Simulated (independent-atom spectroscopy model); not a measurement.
## NaYb₃GeS₇: neutron scattering length density

Material: NaYb₃GeS₇, density 5.455 g/cm³ (from a DFT-relaxed cell). Calculated from tabulated bound coherent scattering lengths (real part) and cross sections, with absorption scaled as 1/v; nuclear scattering only.

Input settings:

```yaml
task: "neutron"
elements: ["Na", "Yb", "Ge", "S"]
counts: [1, 3, 1, 7]
density: 5.455   # g/cm^3
wavelength: 6.0   # A
hydrogen: "none present"
```

Wavelength 6 Å.

| Property | Result |
| --- | --- |
| Scattering length density | 2.70 × 10⁻⁶ Å⁻² |
| Critical q | 0.0116 Å⁻¹ |
| Absorption coefficient | 1.45 cm⁻¹ |
| Incoherent coefficient | 0.0542 cm⁻¹ |
| N × coherent cross section (no crystal structure) | 0.295 cm⁻¹ |
| 1/e length, absorption and incoherent | 6.66 mm |
| X-ray scattering length density at Cu Kα (rₑNΣf₁, Henke) | 38.0 × 10⁻⁶ Å⁻² |
